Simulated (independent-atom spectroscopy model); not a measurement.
## Angle-resolved photoemission from 0.41 nm SiC on SiO₂

Simulated: angle-resolved photoelectron peak ratio of a uniform film on a substrate, with effective attenuation lengths from TPP-2M inelastic mean free paths (nominal band gaps) corrected for elastic scattering by the single-scattering albedo, Dirac-Hartree-Slater cross sections, magic-angle geometry in the dipole approximation. Angles are from the surface normal. Film SiC (3.17 g/cm³) on SiO₂ (2.2 g/cm³), photon energy 1253.6 eV, peaks C 1s (film) and O 1s (substrate).

Attenuation lengths: 1.94 nm for the film peak in the film, 1.51 nm for the substrate peak in the film and 2.05 nm in the substrate.

The ratio is R = R∞·[1 − exp(−d/(L_f cos θ))]/exp(−d/(L_s cos θ)), with L_f and L_s the first two lengths and R∞ = 0.3562 the ratio of the bulk signals, which holds the third.

| emission angle (°) | film/substrate ratio |
| --- | --- |
| 0 | 0.0892 |
| 10 | 0.0908 |
| 20 | 0.0959 |
| 30 | 0.106 |
| 40 | 0.123 |
| 45 | 0.135 |
| 50 | 0.153 |
| 55 | 0.177 |
